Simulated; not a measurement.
**B2O3, first-principles data**

B₂O₃:
```
CELL_PARAMETERS angstrom
      4.28947     0.00000     0.00000
     -2.14473     3.71479     0.00000
      0.00000     0.00000     8.05249
ATOMIC_POSITIONS crystal
  B  0.75738 0.60456 0.77349
  B  0.39544 0.15282 0.10682
  B  0.84718 0.24262 0.44016
  B  0.60456 0.75738 0.22651
  B  0.15282 0.39544 0.89318
  B  0.24262 0.84718 0.55984
  O  0.16297 0.56128 0.45838
  O  0.43872 0.60168 0.79171
  O  0.39832 0.83703 0.12504
  O  0.56128 0.16297 0.54162
  O  0.60168 0.43872 0.20829
  O  0.83703 0.39832 0.87496
  O  0.00000 0.85259 0.66667
  O  0.14741 0.14741 0.00000
  O  0.85259 0.00000 0.33333
```

Space group P3_121 (No. 152); conventional cell a = 4.2895 Å, b = 4.2895 Å, c = 8.0525 Å, α = 90.00°, β = 90.00°, γ = 120.00°.

Method: the unnamed program at the LDA level (PAW). Geometry: relaxed at this level of theory. Other levels are named where they apply.

### Cell and energy

* **Volume per atom**: 8.55 Å³
* **Density**: 2.70 g/cm³
* **Formation energy from the elements (no fitted shifts)**: -2.50 eV/atom

### Electronic structure

* **Band gap**: 6.37 eV (indirect)
* **Valence-band maximum**: off the standard path, at k = (-0.125, 0.469, 0.385) in fractions of the reciprocal vectors
* **Conduction-band minimum**: on the Γ–A line, 89 % of the way from Γ (2 equivalent valleys)
* **Smallest direct gap on the standard path**: 6.65 eV
* **Electron effective mass**: 1.3, 1.5, 1.5 mₑ (principal values)

### Mechanics

- Bulk modulus (Birch–Murnaghan fit): 49.5 GPa
- Pressure derivative B′: 6.7
- Elastic constants (relaxed ions, GPa): C11 = 185, C12 = 46.8, C13 = 11.0, C14 = -14.8, C33 = 76.2, C44 = 57.1
- Mechanical stability: stable (all eigenvalues of C positive)
- Hill bulk and shear moduli: 58.0 and 58.6 GPa
- Young's modulus: 132 GPa
- Poisson's ratio: 0.12
- Debye temperature from the elastic constants: 743 K
- Piezoelectric stress constants (proper, relaxed ions, C/m²): e11 = -0.24, e12 = e26 = 0.24, e14 = 0.17, e25 = -0.17

### Dielectric response

- Electronic dielectric constant ε∞ (DFPT): 3.01 (xx = yy), 2.94 (zz)
- Static dielectric constant ε0 (ions relaxed, cell fixed): 6.09 (xx = yy), 6.49 (zz)
- Born charges (a third of the trace): B +2.52, O -1.69 to -1.66 e

### Phonons

- Highest zone-centre frequency (without LO–TO term) = 1473 cm⁻¹
- Zone-centre stability = no imaginary mode at Γ
- Dynamical stability on the path = stable (no imaginary branch)
- Zero-point energy = 131.8 meV/atom
- Vibrational entropy at 300 K = 10.9 J/(K·mol of atoms)

The workflow started from a Materials Project entry (that database holds measured and hypothetical structures alike); the Crystallography Open Database files this formula in space group No. 152, but the cells were not matched. Its standing as an ambient phase is unchecked. The LDA relaxation kept the symmetry of its start. Signs of piezoelectric constants follow the polarity of the cell as given. The references are the lowest solids computed at this level, not always the standard phases (solids in place of the gases).

Potentials: the later of the program's two PAW sets.
